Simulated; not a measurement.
Given:

As:
```cif
data_As
_chemical_formula_sum 'As1'
_space_group_name_H-M_alt 'P 1'
_space_group_IT_number 1
_cell_length_a 2.94954
_cell_length_b 2.94954
_cell_length_c 2.94954
_cell_angle_alpha 60.000
_cell_angle_beta 60.000
_cell_angle_gamma 60.000
loop_
_space_group_symop_operation_xyz
  'x, y, z'
loop_
_atom_site_label
_atom_site_type_symbol
_atom_site_fract_x
_atom_site_fract_y
_atom_site_fract_z
_atom_site_occupancy
As1 As 0.00000 0.00000 0.00000 1
```

This is the LDA-relaxed structure.

Problem. All from the unnamed program at the LDA level (PAW), unless another level is named. Estimate the electronic character.

Solution. metallic (no gap).

Problem. Give the density of states at the Fermi level.

Solution. 0.58 states/eV per atom (mean over ±0.08 eV).

Space group Fm-3m (fcc (Cu type)). A made-up cell: these elements were put on the sites of a structure type. It is not the phase usual at ambient conditions (space group No. 166). The cell was relaxed with LDA under the symmetry of its start. At this level the phase is mechanically unstable. Scalar-relativistic: spin–orbit coupling is off unless named, which matters more the heavier the elements.

Potentials: the earlier of the program's two PAW sets. The files were generated under PBE; for other functionals the program regenerates the frozen cores, and for LDA and PBEsol the local potential too.
